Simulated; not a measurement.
The start is a generated trial cell of Ge in the lonsdaleite structure type. A full variable-cell relaxation at zero pressure is run with r2SCAN (plane waves to 500 eV, PAW, scalar-relativistic). The first steps use a coarse 7×7×4 k-mesh.

The start:
```
CELL_PARAMETERS angstrom
      3.92797     0.00000     0.00000
     -1.96399     3.40172     0.00000
      0.00000     0.00000     6.55132
ATOMIC_POSITIONS crystal
  Ge 0.33333 0.66667 0.05995
  Ge 0.66667 0.33333 0.55995
  Ge 0.66667 0.33333 0.94005
  Ge 0.33333 0.66667 0.44005
```

Q: What pressure does the first self-consistent step give?

A: +3.4 GPa (positive: the cell is compressed).

Q: What is the largest force in the starting geometry, and on which atom (counted from 1)?

A: 0.58 eV/Å, on Ge1, Ge2, Ge3, Ge4 (atoms numbered as listed).

Q: How does the volume change?

A: +4.2 %, from 21.88 to 22.80 Å³/atom.

Q: How do the shortest distances between atoms change?

A: The closest pairs of elements (up to four, under 3.6 Å), start → end: Ge–Ge 2.40 → 2.45 Å.

Q: What band gap does the relaxed structure have at this level?

A: 0.10 eV, direct at Γ (no spin-orbit coupling).

Q: Give the final cell and atomic positions.

A: 
```cif
data_Ge4
_chemical_formula_sum 'Ge4'
_space_group_name_H-M_alt 'P63/mmc'
_space_group_IT_number 194
_space_group_name_Hall '-P 6c 2c'
_cell_length_a 3.99480
_cell_length_b 3.99480
_cell_length_c 6.59885
_cell_angle_alpha 90.000
_cell_angle_beta 90.000
_cell_angle_gamma 120.000
loop_
_atom_site_label
_atom_site_type_symbol
_atom_site_symmetry_multiplicity
_atom_site_Wyckoff_symbol
_atom_site_fract_x
_atom_site_fract_y
_atom_site_fract_z
_atom_site_occupancy
Ge1 Ge 4 f 0.33333 0.66667 0.06298 1
```

The space group stays P6₃/mmc (No. 194) (the run could not lower it); the end is AFLOW prototype A_hP4_194_f (as in C), with 4 atoms in the primitive cell. Final values are on a 10×10×5 k-mesh of the relaxed cell. No spin polarisation in the result.

The run could not lose the symmetry of its start; a randomly shaken copy of 8 atoms returns to this structure.

The relaxed structure here is a generated cell of Ge: the first start was made by placing the elements on the sites of a structure type, and the end was not matched to a known phase here, so it may be hypothetical. Known forms of Ge include space group No. 227.
